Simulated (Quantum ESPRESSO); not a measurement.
```
Te
1.0
    4.31383     0.00000     0.00000
   -2.15692     3.73589     0.00000
    0.00000     0.00000     5.98083
Te
3
Cartesian
 -0.61162   1.05935   1.99361
  1.54530   2.67654   0.00000
  1.22324   0.00000   3.98722
```

Cell and atoms were relaxed with PBE+D3(BJ) from Materials Project entry mp-567313, within its symmetry.

Problem. What does norm-conserving PBE (stringent potentials; Quantum ESPRESSO, 107 Ry, without SOC) give for the electronic structure near the Fermi level?

Solution. Along the path the PBE gap is only about 0.03 eV, below what this setup resolves reliably; no G0W0 run was built on it. Semilocal functionals shrink small gaps, and the order of the bands at the edge may be inverted. Spin-orbit coupling is left out, which matters for elements this heavy: edges can move by tenths of an eV.
